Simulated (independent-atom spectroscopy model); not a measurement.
**X-ray reflectivity of CdTe / AlAs / Si**

Calculated: specular X-ray reflectivity by Parratt recursion with Névot-Croce roughness and Henke factors; no beam divergence or background; θ is the grazing angle of incidence, not 2θ. Photon energy 6930.3 eV; layers from the top.

| layer | density (g/cm³) | thickness (nm) | roughness of its top (nm) |
| --- | --- | --- | --- |
| CdTe | 5.73 | 6.56 | 0.38 |
| AlAs | 3.43 | 4.64 | 0.31 |
| Si | 2.33 | substrate | 0.11 |

(θ (°), log₁₀ R): (0.100, -0.04), (0.150, -0.06), (0.200, -0.09), (0.250, -0.14), (0.300, -0.34), (0.350, -0.54), (0.400, -0.76), (0.450, -1.00), (0.500, -1.25), (0.550, -1.50), (0.600, -1.71), (0.650, -1.91), (0.700, -2.10), (0.750, -2.32), (0.800, -2.59), (0.850, -2.91), (0.900, -3.24), (0.950, -3.34), (1.000, -3.19), (1.050, -3.04), (1.100, -2.96), (1.150, -2.95), (1.200, -2.99), (1.250, -3.09), (1.300, -3.23), (1.350, -3.42), (1.400, -3.64), (1.450, -3.86), (1.500, -4.03), (1.550, -4.12), (1.600, -4.18), (1.650, -4.25), (1.700, -4.32), (1.750, -4.39), (1.800, -4.39), (1.850, -4.32), (1.900, -4.23), (1.950, -4.16), (2.000, -4.13), (2.050, -4.16), (2.100, -4.24), (2.150, -4.38), (2.200, -4.59), (2.250, -4.91), (2.300, -5.36), (2.350, -5.74), (2.400, -5.51), (2.450, -5.22), (2.500, -5.07), (2.550, -5.02), (2.600, -5.04), (2.650, -5.11), (2.700, -5.19), (2.750, -5.26), (2.800, -5.28), (2.850, -5.27), (2.900, -5.27), (2.950, -5.31), (3.000, -5.41), (3.050, -5.60)

The reflectivity stays below one half from 0.3° on. Away from its ends the grid shows 3 minima deeper than 0.02 in log₁₀ R, and log₁₀ R is -5.6 at 3.05°.
